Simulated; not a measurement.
Relaxed-ion elastic tensor of MnGe (CsCl type, Pm-3m) in GPa (Voigt order), PBEsol (plane waves, PAW); density 8.74 g/cm³, 12.11 Å³ per atom.

|  | 1 | 2 | 3 | 4 | 5 | 6 |
|---|---|---|---|---|---|---|
| 1 | 283 | 141 | 141 | 0.0 | 0.0 | 0.0 |
| 2 | 141 | 283 | 141 | 0.0 | 0.0 | 0.0 |
| 3 | 141 | 141 | 283 | 0.0 | 0.0 | 0.0 |
| 4 | 0.0 | 0.0 | 0.0 | 30.5 | 0.0 | 0.0 |
| 5 | 0.0 | 0.0 | 0.0 | 0.0 | 30.5 | 0.0 |
| 6 | 0.0 | 0.0 | 0.0 | 0.0 | 0.0 | 30.5 |

### Question
Is the crystal mechanically stable?

### Answer
Yes: the smallest eigenvalue of C is 30.5 GPa.

### Question
Work out the Voigt, Reuss and Hill averages.

### Answer
K_V = 188, K_R = 188, K_H = 188; G_V = 46.8, G_R = 39.6, G_H = 43.2 GPa.

### Question
Give Young's modulus, Poisson's ratio, Pugh's ratio and the universal anisotropy index.

### Answer
E = 9KG/(3K + G) = 120 GPa; ν = 0.39; K/G = 4.36 (ductile by the Pugh limit of 1.75); A_U = 5G_V/G_R + K_V/K_R − 6 = 0.91.

### Question
Estimate the sound speeds and the Debye temperature.

### Answer
v_l = √((K + 4G/3)/ρ) = 5300 m/s, v_t = √(G/ρ) = 2220 m/s, mean 2510 m/s; Θ = (h/k)(3n/4πV)^(1/3) v_m = 326 K.

The cell is a constructed one: a structure type filled with these elements; neither database checked (COD, Materials Project) lists it. Whether it is the stable phase at ambient conditions was not checked. Symmetry was held in the PBEsol relaxation; its stability against distortions is not shown here. The final state is ferromagnetic, chosen from 4 collinear starts compared on coarse meshes (ties went to the first, and starts can fall back to one state), not a proven ground state. As this level gives no gap, shear constants depend on the k-mesh and smearing (Fermi–Dirac, 0.1 eV here).

Potentials: the earlier of the program's two PAW sets. The files were generated under PBE; for other functionals the program regenerates the frozen cores, and for LDA and PBEsol the local potential too.
